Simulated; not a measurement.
**Question.** Each is relaxed and computed with an electronic-structure code at the PBE level (PAW). Which is the only metal?
(A) TaAs, P-6m2 (Ta on 1a, As on 1f)
(B) TlBr, P-6m2 (Tl on 1a, Br on 1f)
(C) AlAs, zinc blende
(D) BAs, zinc blende

**Answer.** A, TaAs, P-6m2 (Ta on 1a, As on 1f). TaAs: metal; TlBr: gap 2.30 eV (direct); AlAs: gap 1.50 eV (indirect); BAs: gap 1.20 eV (indirect). Constructed cells (a structure type filled with these elements, in neither database checked): TaAs, P-6m2 (Ta on 1a, As on 1f); TlBr, P-6m2 (Tl on 1a, Br on 1f). Not the usual ambient phase: TaAs, P-6m2 (Ta on 1a, As on 1f); TlBr, P-6m2 (Tl on 1a, Br on 1f). All cells were relaxed under the symmetry of their starts (and spin orders); stability against distortions was not tested throughout. Rows with no word on spin ran without spin polarisation. Spin–orbit coupling is left out wherever it is not named.

Potentials: the later of the program's two PAW sets.
